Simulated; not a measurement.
**From formation energies to a reaction energy: Bi2Se2S3**

Theory: DFT PBE, scalar-relativistic, plane waves, PAW. Settings: cutoff 420 eV, Γ-centred meshes spaced at most about 0.3 Å⁻¹, and about 0.25 Å⁻¹ or finer for metals (2π included), Gaussian smearing. No spin polarisation.

Formation energies are uncorrected and refer to the elements' standard structures at the same level.

These are static total energies at zero pressure. Weakly bound directions are ill-defined at this level, which has no dispersion term (Bi2S3 Pnma, Bi2Se3 R-3m). Spin–orbit coupling, which can matter for Bi, is left out. The reference forms of S and Se are held partly by dispersion forces, which this level lacks.

A trial structure of Bi2Se2S3 (reached from: Ni3Sn2S2 type (R-3m); relaxed: space group R-3m (No. 166), a = 6.751 Å, c = 13.368 Å) has a formation energy of 0.193 eV/atom. At its composition the lowest mixture among the elements and 11 reference phases computed alike (others may be missing) consists of these:

```json
{"phase": "S (solid)", "source": "element", "ΔE_f (eV/atom)": "-0.001"}
{"phase": "Bi2S3 (Pnma)", "source": "Materials Project", "ΔE_f (eV/atom)": "-0.362"}
{"phase": "Bi2Se3 (R-3m)", "source": "Materials Project", "ΔE_f (eV/atom)": "-0.392"}
```

The lowest database cell of S (-0.001) lies slightly below the reference, hence the non-zero entry.

Question: Write the balanced decomposition and find its energy per atom, per formula unit and per mole of formula units.

Answer: Balancing Bi, Se and S gives 3 Bi2Se2S3 → 6 S + Bi2S3 + 2 Bi2Se3. The left side holds 21 atoms, and the products take 6/21 (S), 5/21 (Bi2S3) and 10/21 (Bi2Se3) of them. The mixture therefore lies at 6/21 × (-0.001) + 5/21 × (-0.362) + 10/21 × (-0.392) = -0.273 eV/atom. The reaction energy is -0.273 − (0.193) = -0.466 eV/atom. Times 7 atoms that is -3.262 eV per Bi2Se2S3, and times 96.485 it is -315 kJ per mole of Bi2Se2S3. Decomposition is downhill, so the trial structure is unstable against this mixture.
